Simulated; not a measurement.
## Si vacancy in GdZnSi, calculated

Level of theory: PBEsol, collinear spin, scalar-relativistic; plane waves to 420 eV (PAW set soft_2), k-mesh 3×3×3.

The relaxed host crystal (no gap at this level of theory):

```xyz
3
Lattice="4.0832 0.0000 0.0000 -2.0416 3.5361 0.0000 0.0000 0.0000 4.0306" Properties=species:S:1:pos:R:3 pbc="T T T"
Gd    2.0416    1.1787    0.0000
Si    0.0000    0.0000    2.0153
Zn    0.0000    2.3574    2.0153
```

Supercell of 24 atoms, rows of the matrix [[0,0,2],[-2,-2,0],[2,0,0]] times the cell vectors; Si vacancy at (0.000, 0.000, 0.500) in fractions of the cell above. Atoms are relaxed at the host's cell, from a start shaken by 0.05 Å near the defect. The cell loses 1 of its 8 Si, so this is a heavily defective crystal.

Distances from the empty Si site (Å), by shell of the perfect crystal:

```
shell  perfect crystal  relaxed, charge 0
 3 Zn             2.36               2.25
 6 Gd             3.10               3.13
```

| charge | moment of the cell (μB) | gap of the cell on the mesh (eV) |
| --- | --- | --- |
| 0 | 57.41 | 0.00 |

At charge 0 the unpaired electrons sit on atoms with moments (μB): 8 Gd of 7.02.

Formation energy of the neutral defect: 2.46 eV, taking atoms from and to the elements' standard states (no corrections for gases), so it belongs to those chemical potentials alone.

Caveats: Gd without a U keeps its half-filled shell, but its 4f levels lie too near the Fermi level; open f or d shells may hold a state above the lowest; small supercell, so energies and levels can be off by tenths of an eV; one random start near the defect, so other minima are possible.

Wall times, where recorded: PBEsol cell relaxation (3 atoms), 6.3 s; PBEsol single point (24 atoms), 12 s; PBEsol relaxation (23 atoms), 1.7 min. They ran on 8 threads of AMD EPYC 9R45 (Zen 5). Launch command: `dft run input.yaml --threads 8 --pin off --max-ram 14336MiB --backend cpu --events-out ev --progress --plain --runs-dir out`. This isn't a like-for-like benchmark. The machines were shared, and the program was a development build.
